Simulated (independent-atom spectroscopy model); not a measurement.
Calculated: angle-resolved photoelectron peak ratio of a uniform film on a substrate, with effective attenuation lengths from TPP-2M inelastic mean free paths (nominal band gaps) corrected for elastic scattering by the single-scattering albedo, Dirac-Hartree-Slater cross sections, magic-angle geometry in the dipole approximation. Angles are from the surface normal. Film Be (1.66 g/cm³) on GaAs (5.32 g/cm³), photon energy 9251.7 eV, peaks Be 1s (film) and As 2s (substrate).

Attenuation lengths: 15.5 nm for the film peak in the film, 13.4 nm for the substrate peak in the film and 11.0 nm in the substrate.

Task: The model is R = R∞·[1 − exp(−d/(L_f cos θ))]/exp(−d/(L_s cos θ)), with L_f and L_s the lengths of the film and substrate peaks in the film, and R∞ = 0.02123 the ratio of the two bulk signals. How thick is the film?

| emission angle (°) | film/substrate ratio |
| --- | --- |
| 0 | 0.0212 |
| 10 | 0.0217 |
| 20 | 0.0232 |
| 30 | 0.0263 |
| 40 | 0.0319 |
| 45 | 0.0363 |
| 50 | 0.0427 |
| 55 | 0.0524 |

Result: d = 10 nm. At normal emission 1 − exp(−d/L_f) = 0.474 and exp(−d/L_s) = 0.475, which gives R ≈ 0.0212.
